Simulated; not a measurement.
### Question
AlPd (CsCl type, Pm-3m) is relaxed with PBE (plane waves, PAW). What lattice parameters of the conventional cell result?

### Answer
a = 3.076 Å.

The start of the workflow was typed in or built on a structure type; the Crystallography Open Database copy checked does not list it. Its standing as an ambient phase is unchecked. The cell was relaxed with PBE under the symmetry of its start; whether a distortion lowers the energy is not shown. No spin polarisation was allowed.

Potentials: the earlier of the program's two PAW sets.
